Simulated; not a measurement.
HfCo₇, in the lowest of the structures calculated here: P4/mmm (No. 123), tP8; a = b = 5.1035 Å, c = 3.5208 Å, α = β = γ = 90.00°; Hf 1d (0.500, 0.500, 0.500); Co 1b (0.000, 0.000, 0.500); Co 4j (0.232, 0.232, 0.000); Co 2e (0.000, 0.500, 0.500). The numbers are results of PBEsol (plane waves to 420 eV, PAW, scalar-relativistic), not measurements. Element references, the lowest calculated here: Hf (P6₃/mmc), Co (P6₃/mmc, ferromagnetic).

Q: Give the formation energy of this P4/mmm form of HfCo7 from the elements at the level PBEsol.

A: -0.06 eV/atom.

Static energies, no anion corrections, no zero-point energy. Values are rounded to 0.01 eV/atom. Spin-orbit coupling is missing from these energies, which matters for elements this heavy. Spin state reached: ferromagnetic (net 1.14 μB/atom); other spin orders were not run from this start.
